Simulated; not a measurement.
Q: Write an input for a single-point calculation of AcNiGe with LDA (scalar-relativistic), a cutoff of 600 eV (density cutoff 5 times that), a Γ-centred 6×6×4 mesh and Gaussian smearing of 0.05 eV, with collinear spin, starting moments 0.00, 0.80, 0.00 μB on the atoms in order. Forces, stress and eigenvalues are wanted, and also Löwdin populations. The structure:
```
Ac Ni Ge
1.0
     4.3474501519    0.0000000000    0.0000000000
    -2.1737250759    3.7650022733    0.0000000000
     0.0000000000    0.0000000000    4.6820168780
Ac Ni Ge
1 1 1
Direct
  0.0000000000 0.0000000000 0.0000000000
  0.6666666667 0.3333333333 0.5000000000
  0.3333333333 0.6666666667 0.5000000000
```

A: 
```yaml
crystal:
  lattice:
    - [4.3474501519, 0.0, 0.0]
    - [-2.1737250759, 3.7650022733, 0.0]
    - [0.0, 0.0, 4.682016878]
  atoms:
    - { symbol: Ac, position: [0.0, 0.0, 0.0] }
    - { symbol: Ni, position: [0.6666666667, 0.3333333333, 0.5], spin: 0.8 }
    - { symbol: Ge, position: [0.3333333333, 0.6666666667, 0.5] }
basis:
  ecutwfc: 600
  ecutrho_ratio: 5
kpoints:
  mp_grid: { grid: [6, 6, 4] }
hamiltonian:
  xc: lda
scf:
  occupations: { method: gaussian, width: 0.05 }
output:
  forces: true
  stress: true
  eigenvalues: true
  populations: true
magnetization:
  spin_polarized: true
```

Run as written, it has 53 valence electrons, 2557 plane waves at Γ, 12 symmetry operations and 21 irreducible k-points; it took 16 SCF iterations in all. 

The start was a prototype's sites filled with these elements, not a measured cell.

Timing: the LDA single point behind this (3 atoms in its input) took 19 s on 4 threads (processor not recorded). The program was a development build.
